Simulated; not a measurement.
Be5Pt in space group F-43m (No. 216; Be on 4c, Be on 16e, Pt on 4a) at seven volumes, r²SCAN in a plane-wave PAW code, atoms relaxed at each in a fixed cubic cell. One row is withheld.

```json
[
 {"V (Å³/atom)": "8.031", "P (GPa)": "19.66"},
 {"V (Å³/atom)": "8.295", "P (GPa)": "12.11"},
 {"V (Å³/atom)": "8.560", "P (GPa)": "?"},
 {"V (Å³/atom)": "8.825", "P (GPa)": "0.00"},
 {"V (Å³/atom)": "9.089", "P (GPa)": "-4.84"},
 {"V (Å³/atom)": "9.354", "P (GPa)": "-9.03"},
 {"V (Å³/atom)": "9.619", "P (GPa)": "-12.65"}
]
```

Question: Fit the shown pressures and predict the withheld one.

Answer: Third-order Birch–Murnaghan: P = (3/2)B₀(x^(7/2) − x^(5/2))[1 + (3/4)(B′ − 4)(x − 1)] with x = (V₀/V)^(2/3). Least squares on the six rows gives V₀ = 8.825 Å³/atom, B₀ = 173.6 GPa, B′ = 3.90. At V = 8.560, x = 1.0205 and P = 5.62 GPa. The run itself gave 5.61 GPa.

The workflow started from a Materials Project entry (that database holds measured and hypothetical structures alike); the Crystallography Open Database copy checked does not list it. With Be and Pt taken as one species the cell has the higher symmetry Fd-3m, as this AuBe5-type structure is an ordered variant of the cubic Laves structure. Its standing as an ambient phase is unchecked. The r²SCAN relaxation kept the symmetry of its start; whether a distortion lowers the energy is not shown. The run is not spin-polarised. Scalar-relativistic: spin–orbit coupling is off unless named, which matters more the heavier the elements.

Potentials: the later of the program's two PAW sets.
